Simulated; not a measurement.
A run. Input:

Input:
```yaml
crystal:
  lattice:
    - [0.0, 2.7555857792, 2.7555857792]
    - [2.7555857792, 0.0, 2.7555857792]
    - [2.7555857792, 2.7555857792, 0.0]
  atoms:
    - { symbol: Ca, position: [0.0, 0.0, 0.0] }
    - { symbol: F, position: [0.75, 0.75, 0.75] }
    - { symbol: F, position: [0.25, 0.25, 0.25] }
kpoints:
  mp_grid: { grid: [9, 9, 9] }
  band_path:
    path:
      - [[0.0, 0.0, 0.0], [0.5, 0.0, 0.5], [0.625, 0.25, 0.625]]  # Γ-X-U
      - [[0.375, 0.375, 0.75], [0.0, 0.0, 0.0], [0.5, 0.5, 0.5], [0.5, 0.25, 0.75], [0.5, 0.0, 0.5]]  # K-Γ-L-W-X
      - [VBM, CBM]
    npoints: 18
basis: { xc_grid: 2 }
hamiltonian:
  xc: pbe
  pseudopotentials: { paw: { folder: ./paw }, kind: paw }
scf:
  n_extra_bands: 8
  convergence: { dr2_threshold: 0.0000000001 }
  occupations: { method: fixed }
checkpoint: { write: static.run }
output:
  forces: true
  stress: true
  eigenvalues: true
  cutoff_correction: 700 eV
  dos:
    e_range: [-15.0, 12.0]
    de: 0.05
    nscf_kmesh: { grid: [13, 13, 13] }
    projected: { site_lists: { cell: [Ca, F] } }
```

Output (shortened):

```
Pseudopotential: Ca, paw, valence charge 10
Pseudopotential: F, paw, valence charge 7
Functional definition: PBE
Crystal: 3 atoms, lattice volume = 41.848 Å³
Basis set: ecut = 420 eV, 869 PW (Γ), exchange–correlation on 54×54×54 points (8 copies of the dense FFT grid, shifted against one another)
Bands: 20, of which v1, the nominal top of the filled ones, is band 12 counted from 1 (11 counted from 0)
Symmetry: 48 space group operations
Space group: Fm-3m (ITA 225), of the structure as read, at distance tolerance 3.5e-5 Å
k-points: 35 of 729
SCF iter   1: F=—  HF=-3442.810741 eV  |F-HF|=—  |Δ(HF+E_count)|=         —  Δρ=1.58e-1  dr2=1.03e1  ethr=3.10e-3  ⟨swp⟩=4.4  Hψ=3407  notcnv=0  defer=165
preconditioner: auto → none
SCF iter   2: F=—  HF=-3440.821574 eV  |F-HF|=—  |Δ(HF+E_count)|=    1.99e0  Δρ=1.17e-1  dr2=3.62e0  ethr=3.10e-3  ⟨swp⟩=3.7  Hψ=1850  notcnv=0  defer=189
SCF iter   3: F=—  HF=-3439.785919 eV  |F-HF|=—  |Δ(HF+E_count)|=    1.04e0  Δρ=1.54e-2  dr2=9.59e-2  ethr=3.10e-3  ⟨swp⟩=2.3  Hψ=1320  notcnv=0  defer=120
SCF iter   4: F=—  HF=-3439.812126 eV  |F-HF|=—  |Δ(HF+E_count)|=   2.62e-2  Δρ=5.87e-3  dr2=8.98e-3  ethr=4.00e-4  ⟨swp⟩=2.6  Hψ=1269  notcnv=0  defer=203
SCF iter   5: F=—  HF=-3439.819626 eV  |F-HF|=—  |Δ(HF+E_count)|=   7.50e-3  Δρ=1.04e-3  dr2=4.47e-4  ethr=3.74e-5  ⟨swp⟩=3.0  Hψ=1151  notcnv=0  defer=206
SCF iter   6: F=—  HF=-3439.819491 eV  |F-HF|=—  |Δ(HF+E_count)|=   1.35e-4  Δρ=1.82e-4  dr2=1.87e-5  ethr=1.86e-6  ⟨swp⟩=2.5  Hψ=1000  notcnv=0  defer=206
SCF iter   7: F=—  HF=-3439.819196 eV  |F-HF|=—  |Δ(HF+E_count)|=   2.94e-4  Δρ=1.66e-5  dr2=6.07e-8  ethr=7.78e-8  ⟨swp⟩=2.0  Hψ=975  notcnv=0  defer=124
SCF iter   8: F=—  HF=-3439.819195 eV  |F-HF|=—  |Δ(HF+E_count)|=   9.07e-7  Δρ=2.44e-6  dr2=1.02e-9  ethr=2.53e-10  ⟨swp⟩=2.2  Hψ=1022  notcnv=0  defer=68
SCF iter   9: F=-3439.819195 eV  HF=-3439.819195 eV  |F-HF|=4.37e-11  |Δ(HF+E_count)|=   2.62e-9  Δρ=4.21e-7  dr2=7.92e-11  ethr=1.00e-12  ⟨swp⟩=11.3  Hψ=4294  notcnv=0
SCF 1 converged in 9 iterations: F = -3439.819195 eV  dr2 = 7.92e-11
NSCF: frozen V_eff on 16 k-points
NSCF: frozen V_eff on 16 k-points
NSCF: frozen V_eff on 16 k-points
NSCF: frozen V_eff on 12 k-points
NSCF: frozen V_eff on 7 k-points
NSCF: frozen V_eff on 5 k-points
NSCF: frozen V_eff on 5 k-points
NSCF: frozen V_eff on 5 k-points
NSCF: frozen V_eff on 129 k-points
NSCF: frozen V_eff on 84 k-points
SCF converged after 9 iterations
Free energy (F): -3439.819195 eV
Harris-Foulkes:  -3439.819195 eV  (|F-HF|=4.37e-11)
Internal energy: -3439.819195 eV  (E = F + TS)
E sigma→0 (E₀):  -3439.819195 eV
Estimated correction to a cutoff of 700 eV: -0.006662 eV
Fermi energy:    3.059397 eV
--- Per-component energies (eV) ---
  E_band       = -192.892192
  E_kinetic    = 651.157713
  E_local      = -1822.895872  (includes V_loc(G=0)·N_el)
  E_nonlocal   = 264.192232
  E_hartree    = 645.733529
  E_xc         = -283.876763
  E_vxc        = -358.815184  (∫ρ·V_xc dr)
  E_paw        = -1275.314440  (= ΣΔE_a)
  E_vpaw       = -217.999632  (= ΣTr[D̂ρ^β])
  E_aug_tail   = 0.001397  (compensation charges beyond the density's cutoff)
  E_ewald      = -1618.816991
  E_smearing   =  0.000000  (= −TS)
  E_closure    = 0.000000  (closes the sum)
  Σ components = -3439.819195   (vs F -3439.819195, Δ=0.00e0)
  [band-id]    e_kinetic+e_local+e_nonlocal+2·e_hartree+e_vxc+e_vpaw+e_augmentation_tail = -192.892288   (vs E_band -192.892192, Δ=-9.59e-5)
--- Forces (eV/Å), atoms counted from 1 ---
  atom   1  Ca     0.00000000     0.00000000     0.00000000
  atom   2  F      0.00000000     0.00000000     0.00000000
  atom   3  F      0.00000000     0.00000000     0.00000000
  max |Σ_I F_I| component: 5.78e-18 eV/Å
--- Stress (GPa, compression-positive) ---
       -0.004652       0.000000       0.000000
        0.000000      -0.004652       0.000000
        0.000000       0.000000      -0.004652
  P = ⅓ Tr σ = -0.0047 GPa (-0.047 kbar)
--- Band table (eV; the first three rows and the last of 35) ---
  k-point 0: bands = ["-33.0914", "-16.7844", "-16.0564", "-14.0263", "-14.0263", "-14.0263", "1.0541", "1.0541", "1.0541", "2.8253", "2.8253", "2.8253", "10.2169", "12.1389", "12.1389", "14.0884", "14.0884", "14.0884", "19.8040", "19.8040"]
  k-point 1: bands = ["-33.0881", "-16.8154", "-16.0851", "-14.0306", "-14.0306", "-13.9739", "1.1075", "1.1075", "1.1495", "2.6849", "2.7708", "2.7708", "10.5326", "12.1628", "12.1628", "13.9723", "14.0590", "14.0590", "19.2229", "20.0590"]
  k-point 2: bands = ["-33.0797", "-16.8741", "-16.1796", "-14.0415", "-14.0415", "-13.8369", "1.2520", "1.2520", "1.3865", "2.3686", "2.6261", "2.6261", "11.2965", "12.2230", "12.2230", "13.7557", "13.9842", "13.9842", "18.0960", "20.7556"]
  k-point 34: bands = ["-33.0542", "-16.8352", "-16.6900", "-14.1151", "-13.7750", "-13.6533", "0.8973", "1.0592", "1.9452", "2.1675", "2.7998", "2.9451", "11.4493", "12.6739", "12.7955", "12.9468", "13.7784", "16.7421", "18.0755", "18.8089"]
```

Cost: around 12 core-seconds (rough) on shared cores.

The PBE relaxation kept the symmetry of its start.

Potentials: the earlier of the program's two PAW sets.

The program is a plane-wave DFT code.
